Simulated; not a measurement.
The start is a generated cell, Zr built in the AFLOW prototype A_tI8_139_h (as in C). Cell shape, volume and atoms are optimised at zero target pressure with PBE (plane waves to 420 eV, PAW, scalar-relativistic). First-step values are on the input's coarse k-mesh.

Input (later rounds restart from its end on a renewed k-mesh):
Input:
```yaml
crystal:
  lattice:
    - [-3.4338253, 3.4338253, 1.9713675]
    - [3.4338253, -3.4338253, 1.9713675]
    - [3.4338253, 3.4338253, -1.9713675]
  atoms:
    - { symbol: Zr, position: [0.17916, 0.17916, 0.35832] }
    - { symbol: Zr, position: [0.82084, 0.17916, 0] }
    - { symbol: Zr, position: [0.17916, 0.82084, 0] }
    - { symbol: Zr, position: [0.82084, 0.82084, 0.64168] }
basis: { ecutwfc: 420, ecutrho_ratio: 4, xc_grid: 2, fft_grid_basis: typed }
kpoints: { mp_grid: { grid: [10, 10, 10] } }
hamiltonian:
  xc: pbe
  dispersion: none
  pseudopotentials: { paw: { folder: ./paw }, kind: paw }
scf: { occupations: { method: fermi_dirac, width: 0.05 } }
relax: { f_tol: 0.01, max_steps: 100, cell: { stress_tol: 0.02 } }
output: { forces: true, stress: true }
```

| Item | Value |
|---|---|
| Outcome | The space group goes from I4/mmm (No. 139) to Pm-3m (No. 221); the end is AFLOW prototype A_cP1_221_a (A_h), with 1 atom in the primitive cell |
| Energy released | about 2.0 eV/atom |
| Volume change | +6.3 %, from 23.24 to 24.70 Å³/atom |
| Shortest distances (start → end) | The closest pairs of elements (up to four, under 3.6 Å), start → end: Zr–Zr 2.40 → 2.91 Å |
| Band gap at the end | zero (metallic) |
| Optimiser moves | 21 |

Final structure:

Space group Pm-3m (No. 221); a = b = c = 2.912 Å, α = β = γ = 90.00°

```
atom  site  symmetry       x       y       z
----  ----  --------  ------  ------  ------
Zr      1b      m-3m  0.5000  0.5000  0.5000
```

Final values are on a 16×16×16 k-mesh of the relaxed cell. The start holds a very short contact (Zr–Zr 2.40 Å). No spin polarisation in the result.

The run could not lose the symmetry of its start, so the end can be a saddle point.

The relaxed structure here is a generated cell of Zr: the first start was made by placing the elements on the sites of a structure type, and the end was not matched to a known phase here, so it may be hypothetical. Known forms of Zr include space group No. 194.
